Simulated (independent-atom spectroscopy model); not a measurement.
Model calculation of the angle-resolved photoelectron peak ratio of a uniform film on a substrate, with effective attenuation lengths from TPP-2M inelastic mean free paths (nominal band gaps) corrected for elastic scattering by the single-scattering albedo, Dirac-Hartree-Slater cross sections, magic-angle geometry in the dipole approximation. Angles are from the surface normal. Film MgO (3.33 g/cm³) on Si (2.33 g/cm³), photon energy 1486.7 eV, peaks Mg 1s (film) and Si 2s (substrate).

Attenuation lengths: 0.561 nm for the film peak in the film, 2.79 nm for the substrate peak in the film and 2.75 nm in the substrate.

Question: The model is R = R∞·[1 − exp(−d/(L_f cos θ))]/exp(−d/(L_s cos θ)), with L_f and L_s the lengths of the film and substrate peaks in the film, and R∞ = 2.437 the ratio of the two bulk signals. How thick is the film?

```csv
emission angle (°),film/substrate ratio
0,15.2
10,15.6
20,17.1
30,20.2
40,26.6
45,32.4
50,42.0
55,59.3
```

Answer: d = 5.1 nm. At normal emission 1 − exp(−d/L_f) = 1.00 and exp(−d/L_s) = 0.160, which gives R ≈ 15.2.
